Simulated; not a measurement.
Convergence of Be₃Rh with the k-point mesh

Theory: DFT PBE, scalar-relativistic, plane waves, PAW.

```yaml
crystal:
  lattice:
    - [-1.61636, 1.61636, 3.63735]
    - [1.61636, -1.61636, 3.63735]
    - [1.61636, 1.61636, -3.63735]
  atoms:
    - { symbol: Be, position: [0.75000, 0.25000, 0.50000] }
    - { symbol: Be, position: [0.25000, 0.75000, 0.50000] }
    - { symbol: Be, position: [0.50000, 0.50000, 0.00000] }
    - { symbol: Rh, position: [0.00000, 0.00000, 0.00000] }
```

```
plane-wave cutoff : 420 eV
occupation rule   : Gaussian smearing, 0.1 eV
spin treatment    : unpolarised
```

The atoms are held and the k-point mesh is swept. Energies are extrapolated to zero smearing and count from the reference run, 26×26×26. The cell isn't necessarily relaxed at this level. The meshes are Γ-centred. Pressure is positive in compression.

Q: Tried: 1×1×1, 4×4×4, 6×6×6, 8×8×8, 10×10×10, 12×12×12, 14×14×14, 18×18×18, 20×20×20, 22×22×22, 26×26×26. From which k-point mesh on does the energy per atom stay within 100, 10 and 1 meV of the reference?

A: 4×4×4 for 100 meV, 4×4×4 for 10 meV, 18×18×18 for 1 meV. The reference itself isn't shown to be converged.

```csv
mesh,ΔE (meV/atom),P (GPa),irreducible points
1×1×1,981,-2.40,1
4×4×4,-1.03,1.53,13
6×6×6,-8.51,0.92,30
8×8×8,-3.85,0.95,59
10×10×10,-0.98,1.03,102
12×12×12,0.76,1.07,163
14×14×14,1.17,1.12,244
18×18×18,0.39,1.16,480
20×20×20,-0.03,1.14,641
22×22×22,-0.22,1.12,834
26×26×26,0.00,1.11,1330
```

Cost: 11 timed runs behind this (PBE single point; inputs of 4 atoms) took 0.6 to 33 s of wall time each (median 4.4 s), on 2 threads (processor not recorded). The program was a development build.
